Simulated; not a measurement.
With PBE (plane waves, PAW), CdTe in the CsCl type structure (Pm-3m) relaxes to a = 3.786 Å. Cd has 8 nearest neighbours from 3.28 Å (cubic); Te has 8 nearest neighbours from 3.28 Å (cubic). Against the elements it lies at 0.076 eV/atom, with no fitted shifts.

Electronic character: metallic (no gap). Gap from PBE with spin–orbit coupling: none (metallic).

The bulk modulus is 451 kbar.

The start of the workflow was typed in or built on a structure type; neither database checked (COD, Materials Project) lists it. It is not the phase usual at ambient conditions (space group No. 216). The PBE relaxation kept the symmetry of its start; its stability against distortions is not shown here. The volume moved by 18 % from the start of the relaxation. The references are the lowest solids computed at this level, not always the standard phases. Scalar-relativistic: spin–orbit coupling is off unless named, which matters more the heavier the elements.

Potentials: the earlier of the program's two PAW sets.
